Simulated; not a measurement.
HfO2:
Space group P4₂/mnm (No. 136); a = b = 4.830 Å, c = 3.210 Å, α = β = γ = 90.00°

| atom | site | symmetry | x | y | z |
|---|---|---|---|---|---|
| Hf | 2a | m.mm | 0.0000 | 0.0000 | 0.0000 |
| O | 4f | m.2m | 0.3050 | 0.3050 | 0.0000 |

Relaxed at zero pressure with the unnamed program at the PBEsol level (PAW).

### Question
The volume is lowered by 6 % and shape and atoms relax at that volume. What pressure results, and how do the axes share the change?

### Answer
15.5 GPa; a -2.4 %, b -2.4 %, c -1.3 %; the energy rises by 34 meV/atom.

### Question
The gap sampled on the k-mesh is 3.89 eV before. And after?

### Answer
4.10 eV.

### Question
Give the new structure.

### Answer

Space group P4₂/mnm (No. 136); a = 4.713 Å, b = 4.713 Å, c = 3.169 Å, α = 90.00°, β = 90.00°, γ = 90.00°

```
atom  site  symmetry       x       y       z
----  ----  --------  ------  ------  ------
Hf      2a      m.mm  0.0000  0.0000  0.0000
O       4f      m.2m  0.3045  0.3045  0.0000
```

The phase is kept; no other phase was compared at this pressure.

Space group P4_2/mnm (rutile). The first step of the workflow began from a Materials Project structure, measured or hypothetical; the Crystallography Open Database copy checked does not list it. It is not the phase usual at ambient conditions (monoclinic, space group No. 14). The PBEsol relaxation kept the symmetry of its start; whether a distortion lowers the energy is not shown. The run is not spin-polarised. Spin–orbit coupling is left out wherever it is not named.

Potentials: the later of the program's two PAW sets.
